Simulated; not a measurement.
Reading a calculation: RaTe in the zincblende structure

The computed numbers are results of PBEsol, scalar-relativistic (no spin polarisation) in a plane-wave PAW code at 600 eV, Γ-centred 8×8×8 mesh, 0.05 eV Gaussian smearing; PAW files: the program's generated set soft_2.

This is a trial structure: the heavier alkaline earths' oxides and chalcogenides take the rock-salt structure.

The relaxed structure (symmetry read at 0.01 Å). The structure is cubic, space group F-43m (No. 216). Conventional cell: a = 7.915 Å, b = 7.915 Å, c = 7.915 Å, α = 90.00°, β = 90.00°, γ = 90.00°. Ra (site symmetry -43m) has 4 Te at 3.43 Å as nearest neighbours. Te (site symmetry -43m) has 4 Ra at 3.43 Å as nearest neighbours. (Neighbours are counted to 15 % beyond the shortest distance.)

Results at this level of theory:

* Volume: 61.99 Å³/atom
* Band gap: 2.03 eV
* Smallest direct gap: 2.57 eV
* Formation energy from the elements (0 K, uncorrected): -1.34 eV/atom
* Bulk modulus (Birch–Murnaghan): 18.8 GPa
* Pressure derivative B0′: 4.2
* Shear modulus (Hill): 1.6 GPa
* Young's modulus: 4.5 GPa
* Poisson's ratio: 0.46
* Elastically stable: barely (least eigenvalue 1.1 GPa), so the shear moduli are uncertain

Formal charges Ra²⁺, Te²⁻ balance and leave closed shells on every ion, so a band insulator is expected, and the gap is 2.03 eV.

Problem. What kind of gap is it?

Solution. It is indirect: 2.03 eV, against 2.57 eV for the smallest direct gap. Within 0.6 eV of the edges the projected states are 97 % Te 5p at the top of the valence band and 78 % Ra 7s at the bottom of the conduction band. The lowest excitation takes an electron from Te back to Ra, as in polar semiconductors.

Problem. How stiff is it, in energy terms?

Solution. B0·V0 = 18.8 GPa × 61.98 Å³ = 7.26 eV/atom sets the scale: near the minimum ΔE ≈ ½ B0 V0 x², with x = V/V0 − 1, and a pressure of 0.19 GPa squeezes the volume by about 1 %. At the ends of the curve: x = −4.0 % predicts 5.8 meV/atom and the run gives 6.2; x = +4.0 % predicts 5.9 meV/atom and the run gives 5.5. The lopsidedness is anharmonic: atoms resist being pushed together more than being pulled apart.

Problem. Which Debye temperature follows from the elastic moduli?

Solution. K = 18.8 GPa and G = 1.6 GPa (Hill). With a density of 4.736 g/cm³ (mean mass 176.8 u, 61.99 Å³/atom), K = 18.76 and G = 1.55 GPa from the unrounded constants, v_l = √((K + 4G/3)/ρ) = 2100 m/s and v_t = √(G/ρ) = 570 m/s. The mean [(1/v_l³ + 2/v_t³)/3]^(−1/3) is 650 m/s, and θ_D = (ħ/k_B)(6π²/V)^(1/3) v_m ≈ 49 K, with V the volume an atom.

Kohn–Sham gaps of semilocal functionals lie under measured ones, often by a third or more. For elements this heavy, spin–orbit coupling would shift levels and gaps; it isn't included here.

Wall-clock times with 2 atoms in the input, where recorded: PBEsol single point (5 runs), 3.9 to 17 s each; PBEsol elastic-constant run, 87 s. They ran on 4 threads (processor not recorded). The times give a sense of scale, and aren't a controlled comparison. The program was a development build.
